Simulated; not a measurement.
HfS₂:
```xyz
3
Lattice="3.6373 0.0000 0.0000 -1.8187 3.1500 0.0000 0.0000 0.0000 5.9635" Properties=species:S:1:pos:R:3 pbc="T T T"
Hf     0.0000     0.0000     0.0000
S      0.0000     2.1000     1.4344
S      1.8187     1.0500     4.5291
```

Relaxed with r²SCAN+D4.

### Question
Give the Bader charges and basin volumes of the independent atoms, plane-wave PAW r²SCAN+D4.

### Answer


```
atom  Bader charge (e)  Bader volume (Å³)
----  ----------------  -----------------
Hf1              +2.25               12.0
S2               -1.12               28.2
```

Space group P-3m1 (CdI2 type). Symmetry was held in the r²SCAN+D4 relaxation. The run is not spin-polarised. Spin–orbit coupling is left out wherever it is not named.

Potentials: the later of the program's two PAW sets.
